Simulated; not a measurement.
TiSnO:
```yaml
crystal:
  lattice:
    - [3.91655, 0.00000, 0.00000]
    - [0.00000, 3.91655, 0.00000]
    - [0.00000, 0.00000, 6.75178]
  atoms:
    - { symbol: Ti, position: [0.00000, 0.50000, 0.66964] }
    - { symbol: Ti, position: [0.50000, 0.00000, 0.33036] }
    - { symbol: Sn, position: [0.00000, 0.00000, 0.00000] }
    - { symbol: Sn, position: [0.50000, 0.50000, 0.00000] }
    - { symbol: O, position: [0.50000, 0.00000, 0.58914] }
    - { symbol: O, position: [0.00000, 0.50000, 0.41086] }
```

Relaxed with PBEsol. Special points in fractions of this cell's reciprocal vectors: Γ (0.000, 0.000, 0.000); X (0.000, 0.500, 0.000); M (0.500, 0.500, 0.000); Z (0.000, 0.000, 0.500); R (0.000, 0.500, 0.500); A (0.500, 0.500, 0.500).

Q: List the band energies nearest the Fermi level at these points for plane-wave PAW PBEsol.

A: In eV from the Fermi level; about four levels below and three above (degenerate sets whole), none deeper than 8.9 eV; points with the same levels are listed once.

```
k                          below                above
-  -----------------------------  -------------------
Γ  -2.36 -2.36 -2.19 -0.78 -0.32       0.25 0.68 0.72
X          -0.34 -0.34 0.00 0.00  1.26 1.26 1.36 1.36
M        -3.99 -3.99 -0.49 -0.49  0.44 0.44 0.71 0.71
Z        -2.17 -1.78 -1.78 -1.46       0.19 0.25 0.61
R        -4.35 -4.35 -2.00 -2.00  0.22 0.22 0.27 0.27
A        -3.20 -3.20 -1.81 -1.81  0.30 0.30 0.71 0.71
```

Space group P4/nmm. The start of the workflow was typed in or built on a structure type; neither database checked (COD, Materials Project) lists it. Whether it is the stable phase at ambient conditions was not checked. Symmetry was held in the PBEsol relaxation. At this level the phase is dynamically unstable (imaginary phonons). The workflow began spin-polarised and lost its moments. The compound may be a true metal, but semilocal functionals without U, or a wrong spin order, can also close a gap. Scalar-relativistic: spin–orbit coupling is off unless named, which matters more the heavier the elements.

Potentials: the earlier of the program's two PAW sets. The files were generated under PBE; for other functionals the program regenerates the frozen cores, and for LDA and PBEsol the local potential too.
